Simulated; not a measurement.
The elements of this relaxed crystal are hidden behind letters.

```
lattice vectors (Å)
   4.1656    0.0000    0.0000
   0.0000    4.1656    0.0000
   0.0000    0.0000    4.1656
fractional positions
X 0.5000 0.5000 0.5000
Z 0.0000 0.0000 0.0000
Q 0.0000 0.5000 0.5000
Q 0.5000 0.0000 0.5000
Q 0.5000 0.5000 0.0000
```

The calculation used DFT PBE, scalar-relativistic, plane waves, PAW. Settings of the last relaxation (5-atom cell): 420 eV, 8×8×8 k points, Gaussian smearing of 0.02 eV, no spin polarisation.

* Space group: Pm-3m (No. 221)
* Conventional cell: a = 4.166 Å
* Volume per atom: 14.46 Å³
* Density: 9.96 g/cm³
* Energy over the elements: −2.469 eV/atom
* Gap on the 8×8×8 mesh of the 5-atom cell: 2.39 eV

Energies are uncorrected and count from the elements' standard states at the same level.

Question: X is a d-block element of period 6, Z is a p-block element of period 6 and Q is a p-block element of period 2. Which elements are they?

Answer: X = Hf, Z = Pb, Q = O, so the formula is HfPbO3, here in the cubic perovskite type. Density times volume gives a mean mass of 9.96 × 14.46/1.6605 = 86.7 u per atom, and this set has 86.7 u. Hf has 6 O at 2.08 Å; around Pb lie 12 O at 2.95 Å; O has 2 Hf at 2.08 Å, 4 Pb at 2.95 Å and 8 O at 2.95 Å. Other sets within the hints have nearly the same mass, so mass alone doesn't settle it; this one was computed.

These runs have no spin–orbit coupling, which can matter for Hf and Pb. Kohn–Sham gaps at this level usually fall short of measured ones. The missing spin–orbit coupling can work the other way here. A later test with randomly moved atoms led to a structure 36 meV/atom lower, so this end is a saddle point or a shallow minimum.

Wall-clock times with 5 atoms in the input, where recorded: PBE single point, 1.9 s; PBE cell relaxation, 25 s. They ran on one thread of Arm Neoverse V2. Launch command: `dft run input.yaml --threads 1 --pin off --max-ram 2560MiB --backend cpu --events-out ev --progress --plain --runs-dir out`. The times give a sense of scale, and aren't a controlled comparison. The hosts were shared, so the times are rough. The program was a development build.
